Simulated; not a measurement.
## How far is this SnTe3As from the hull?

Theory: DFT PBE, scalar-relativistic, plane waves, PAW. All cells share a 420 eV cutoff and Γ-centred k meshes spaced at most about 0.3 Å⁻¹ (about 0.25 or finer for metals, 2π included). No spin polarisation.

The zero of energy is the elements' standard structures at the same level; no fitted shifts are applied. The references include grey tin.

All energies are static (0 K, no zero-point motion). Weakly bound directions are ill-defined at this level, which has no dispersion term (SnTe3As P4mm, Te3As2 C2/m). Spin–orbit coupling, which can matter for Te, is left out. In SnTe3As P4mm an odd number of electrons in the primitive cell allows no gap without spin; a larger cell or a magnetic state could open one. The reference forms of As and Te are held partly by dispersion forces, which this level lacks.

The competitors are the elements and 6 reference phases of this chemical system (from databases or known types: Sn3As4, Sn4As3, SnAs, SnTe, Te3As2, TeAs2), relaxed at the same level; other known phases may be missing.

The candidate was reached from: LaSiPt3 type (P4mm).

```cif
data_structure
_symmetry_space_group_name_H-M 'P4mm'
_symmetry_Int_Tables_number 99
_cell_length_a 5.4182
_cell_length_b 5.4182
_cell_length_c 6.1104
_cell_angle_alpha 90.000
_cell_angle_beta 90.000
_cell_angle_gamma 90.000
_cell_volume 179.38
loop_
_atom_site_label
_atom_site_type_symbol
_atom_site_symmetry_multiplicity
_atom_site_Wyckoff_symbol
_atom_site_fract_x
_atom_site_fract_y
_atom_site_fract_z
_atom_site_occupancy
Sn1 Sn 1 b 0.50000 0.50000 0.86063 1
Te1 Te 2 c 0.50000 0.00000 0.11834 1
Te2 Te 1 a 0.00000 0.00000 0.54605 1
As1 As 1 a 0.00000 0.00000 0.96483 1
```

The lowest competing mixture at this composition:

| phase | space group | source | share of atoms | ΔE_f (eV/atom) |
| --- | --- | --- | --- | --- |
| Te | - | element | 0.1000 | 0.000 |
| Te3As2 | C2/m (No. 12) | COD | 0.5000 | -0.016 |
| SnTe | Fm-3m (No. 225) | Materials Project | 0.4000 | -0.288 |

Q: What are the hull's energy here, the candidate's formation energy and its margin?

A: The hull lies at -0.123 eV/atom, the weighted sum of the last column. The candidate has 0.122 eV/atom, which is 0.24 eV/atom above it. The candidate matches no cell in the subsets of the Crystallography Open Database and the Materials Project at hand. The margin is far too high for a likely synthesis.
